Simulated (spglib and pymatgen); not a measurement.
The cell below is in an arbitrary setting: basis, origin, orientation and order of atoms are not standard.

```
CELL_PARAMETERS angstrom
     -6.30934     1.50029    -1.95658
     -1.54069     3.59348    -0.09383
     -3.04414     2.85659    -3.62827
ATOMIC_POSITIONS crystal
  Mn 0.73159 0.61877 0.86105
  Pt 0.73159 0.61877 0.36105
  Pt 0.23159 0.11877 0.86105
  Pt 0.23159 0.11877 0.36105
```

Problem. Find the space group, the conventional cell and the occupied Wyckoff positions.

Solution. Cubic, point group m-3m, Pearson symbol cP4, Cu3Au type structure; the primitive cell holds 4 atoms. Sites, in one of the equivalent choices of origin:

Space group Pm-3m (No. 221); a = 3.911 Å, b = 3.911 Å, c = 3.911 Å, α = 90.00°, β = 90.00°, γ = 90.00°

```tsv
atom	site	symmetry	x	y	z
Mn	1a	m-3m	0.0000	0.0000	0.0000
Pt	3c	4/mm.m	0.0000	0.5000	0.5000
```

Coordinates from mp-1180 of the Materials Project (computed, not measured). Worked out with spglib and pymatgen to 0.01 Å.
